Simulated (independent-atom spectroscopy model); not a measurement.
## Microprobe k-ratios of KSO₂F

Material: KSO₂F, density 2.32 g/cm³ (from a cell in the Crystallography Open Database). Simulated microprobe data: single-scattering Monte Carlo (8000 tracks, Dirac elastic cross sections, Joy-Luo stopping), k-ratios against notional pure-element standards, absorption on the way out, no fluorescence or Coster-Kronig feeding. H to Be give no line. Absorption of lines under 1 keV comes from tables that are poor there, so their k-ratios are uncertain by tens of per cent; lines near an edge of the matrix are ill-defined too.

Beam 20 keV at normal incidence, take-off angle 40°.

| line | mass share (%) | k-ratio | k / mass fraction | escaping fraction | mean depth (nm) |
| --- | --- | --- | --- | --- | --- |
| K Kα | 32.0 | 0.272 | 0.85 | 0.84 | 1200 |
| S Kα | 26.3 | 0.238 | 0.91 | 0.83 | 1300 |
| O Kα | 26.2 | 0.0464 | 0.18 | 0.09 | 1400 |
| F Kα | 15.6 | 0.0271 | 0.17 | 0.11 | 1400 |

Run: 0.97 s of CPU time on 1 thread of Intel(R) Xeon(R) Processor @ 2.60GHz (shared host), peak memory 0.87 GiB. The time includes the standards where they had not yet been cached.
